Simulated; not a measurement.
Formation energies at 0 K from r²SCAN in a plane-wave PAW code, against the elements in the same set-up, with no fitted corrections:

| phase | ΔH_f (eV/atom) |
|---|---|
| YSi2, C2/c (Y on 4e, Si on 8f) | -0.581 |
| YSi, Cmcm (Y on 4c, Si on 4c) | -0.922 |

Task: Is Y3Si5, P-62m (Y on 3f, Si on 2d, Si on 3g) stable against these phases and the elements? Estimate its formation energy too.

Result: Its ΔH_f is -0.720 eV/atom. The lowest competing mixture is 0.75 YSi + 0.25 Si (fractions of atoms) at -0.691 eV/atom, so it lies 29 meV/atom below it and is stable within this set. The full set behind this holds at least three quarters of the ordered compounds of these elements in the selection from the Crystallography Open Database that was checked; others could change the result.

Typed or built starts, not in the databases checked: Y3Si5, P-62m (Y on 3f, Si on 2d, Si on 3g). Standing as an ambient phase not checked: YSi2, C2/c (Y on 4e, Si on 8f); YSi, Cmcm (Y on 4c, Si on 4c). All cells were relaxed under the symmetry of their starts (and spin orders); stability against distortions was not tested throughout. Rows with no word on spin ran without spin polarisation. Spin–orbit coupling is left out wherever it is not named.

Potentials: the later of the program's two PAW sets.

Formation energies count from the lowest solids of the elements computed at the same level, not from gases.
